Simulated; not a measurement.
CuCl (wurtzite, P6_3mc), PBEsol (plane waves, PAW), all energies at zero smearing, with the estimated change up to a 700 eV cutoff added, with one set of potentials and settings (totals compare only within such a set). Cell of 4 atoms (2 Cu, 2 Cl): -15300.637 eV.

```tsv
element	reference phase	E (eV/atom)
Cu	Fm-3m, 1 atoms in the cell	-6588.7768
Cl	Cmce, 4 atoms in the cell	-1060.8120
```

Formation energy per atom, worked out: (-15300.637 − 2×(-6588.7768) − 2×(-1060.8120))/4 = -0.365 eV/atom (-35 kJ per mol of atoms), at 0 K, without zero-point energy or fitted corrections.

The workflow started from an entry of the Crystallography Open Database (COD), which files this formula under 2 space groups. It is not the phase usual at ambient conditions (space group No. 216). Symmetry was held in the PBEsol relaxation; of distortions, only those at the zone centre were tested. The run is not spin-polarised. The references are the lowest solids computed at this level, not always the standard phases (solids in place of the gases).

Potentials: the later of the program's two PAW sets.
